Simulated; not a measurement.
CaF$_{2}$ in space group Pmc2_1 (No. 26; Ca on 2a, F on 2b, F on 2a) under volume change, LDA in a plane-wave PAW code, shape and atoms relaxed at each volume.

```csv
V (Å³/atom),E − E(relaxed) (meV/atom),P (GPa),gap on the k-mesh (eV)
12.013,?,?,?
12.409,?,?,?
12.805,3.2,2.64,6.31
13.201,0.0,0.00,6.27
13.597,2.9,-2.29,6.22
13.993,11.0,-4.25,6.16
14.389,23.7,-5.94,6.09
```

Task: Complete the blanks.

Result: 
- 12.409, E − E(relaxed) (meV/atom): 13.4
- 12.409, P (GPa): 5.67
- 12.409, gap on the k-mesh (eV): 6.33
- 12.013, E − E(relaxed) (meV/atom): 31.6
- 12.013, P (GPa): 9.16
- 12.013, gap on the k-mesh (eV): 6.34

Task: What does a third-order Birch–Murnaghan fit give for V₀, B₀ and B′?

Result: V₀ = 13.20 Å³/atom, B₀ = 81.3 GPa, B′ = 3.8.

Task: How does the gap respond to pressure near equilibrium?

Result: dE_g/d ln V ≈ -1.4 eV, so dE_g/dP = −(dE_g/d ln V)/B₀ ≈ 18 meV/GPa (for the gap sampled on this mesh).

The workflow started from a Materials Project entry (that database holds measured and hypothetical structures alike); the Crystallography Open Database copy checked does not list it. It is not the phase usual at ambient conditions (space group No. 225). The cell was relaxed with LDA under the symmetry of its start; its stability against distortions is not shown here.

Potentials: the earlier of the program's two PAW sets. The files were generated under PBE; for other functionals the program regenerates the frozen cores, and for LDA and PBEsol the local potential too.
